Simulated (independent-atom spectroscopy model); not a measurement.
# X-ray reflectivity of AlN / InP

Simulated: specular X-ray reflectivity by Parratt recursion with Névot-Croce roughness and Henke factors; no beam divergence or background; θ is the grazing angle of incidence, not 2θ. Photon energy 8047.8 eV; layers from the top.

```tsv
layer	density (g/cm³)	thickness (nm)	roughness of its top (nm)
AlN	3.11	2.58	0.19
InP	4.81	substrate	0.77
```

```csv
θ (°),log₁₀ R
0.1,-0.01
0.15,-0.02
0.2,-0.04
0.25,-0.08
0.3,-0.33
0.35,-1.03
0.4,-1.47
0.45,-1.81
0.5,-2.10
0.55,-2.37
0.6,-2.61
0.65,-2.83
0.7,-3.04
0.75,-3.23
0.8,-3.40
0.85,-3.54
0.9,-3.66
0.95,-3.75
1,-3.83
1.05,-3.89
1.1,-3.93
1.15,-3.98
1.2,-4.02
1.25,-4.06
1.3,-4.10
1.35,-4.15
1.4,-4.19
1.45,-4.24
1.5,-4.30
1.55,-4.35
1.6,-4.40
1.65,-4.46
1.7,-4.52
1.75,-4.58
1.8,-4.64
1.85,-4.70
1.9,-4.76
1.95,-4.82
2,-4.88
2.05,-4.93
```

The reflectivity stays below one half from 0.3° on. Away from its ends the grid shows no minima deeper than 0.02 in log₁₀ R, and log₁₀ R is -4.9 at 2.05°.
